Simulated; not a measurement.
# Reading a calculation: RaSe in the rocksalt structure

Level of theory: DFT, r²SCAN, scalar-relativistic, no spin polarisation; plane waves to 600 eV with PAW datasets, 6×6×6 k-mesh, Gaussian smearing of 0.05 eV. The datasets are the program's generated set soft_2.

The structure was built from a prototype; whether the compound forms in it isn't claimed.

The relaxed structure (symmetry read at 0.01 Å). The structure is cubic, space group Fm-3m (No. 225). Conventional cell: a = 6.848 Å, b = 6.848 Å, c = 6.848 Å, α = 90.00°, β = 90.00°, γ = 90.00°. Around Ra (site symmetry m-3m) lie 6 Se at 3.42 Å. Se (site symmetry m-3m) has 6 Ra at 3.42 Å as nearest neighbours. (Neighbours are counted to 15 % beyond the shortest distance.)

Task: Should it be a metal or an insulator?

Result: Formal charges Ra²⁺, Se²⁻ balance and leave closed shells on every ion, so a band insulator is expected, and the gap is 2.62 eV.

Task: How ionic is it?

Result: Bader charges against formal ones: Ra +1.48 (+2), Se −1.48 (−2). The cations give up 74 % of the formal charge; Bader charges stay under formal ones because the anions' density reaches into the cations' basins.

Task: How stiff is it, in energy terms?

Result: B0·V0 = 35.7 GPa × 40.13 Å³ = 8.95 eV/atom sets the scale: near the minimum ΔE ≈ ½ B0 V0 x², with x = V/V0 − 1, and a pressure of 0.4 GPa squeezes the volume by about 1 %. At the ends of the curve: x = −4.0 % predicts 7.0 meV/atom and the run gives 7.6; x = +7.0 % predicts 22.2 meV/atom and the run gives 19.6. The curve is steeper than the parabola on the compressed side and flatter on the expanded side: the bulk modulus rises with pressure.

Task: Which Debye temperature follows from the elastic moduli?

Result: K = 36 GPa and G = 20 GPa (Hill). With a density of 6.308 g/cm³ (mean mass 152.5 u, 40.14 Å³/atom), K = 35.7 and G = 20.34 GPa from the unrounded constants, v_l = √((K + 4G/3)/ρ) = 3150 m/s and v_t = √(G/ρ) = 1800 m/s. The mean [(1/v_l³ + 2/v_t³)/3]^(−1/3) is 2000 m/s, and θ_D = (ħ/k_B)(6π²/V)^(1/3) v_m ≈ 170 K, with V the volume an atom.

All results together:

```
Volume                                                : 40.14 Å³/atom
Band gap                                              : 2.62 eV
Smallest direct gap                                   : 2.69 eV
Bader charges                                         : Ra 1.48; Se -1.48 e
Formation energy from the elements (0 K, uncorrected) : -2.25 eV/atom
Bulk modulus (Birch–Murnaghan)                        : 36 GPa
Pressure derivative B0′                               : 4.5
Shear modulus (Hill)                                  : 20 GPa
Young's modulus                                       : 51 GPa
Poisson's ratio                                       : 0.26
Elastically stable                                    : yes
```

Kohn–Sham gaps of semilocal functionals lie under measured ones, often by a third or more. For elements this heavy, spin–orbit coupling would shift levels and gaps; it isn't included here.

Wall times with 2 atoms in the input, where recorded: r2SCAN single point (6 runs), 5.3 to 20 s each; r2SCAN elastic-constant run, 61 s. They ran on 2 threads (processor not recorded). The times give a sense of scale, and aren't a controlled comparison. The program was a development build.
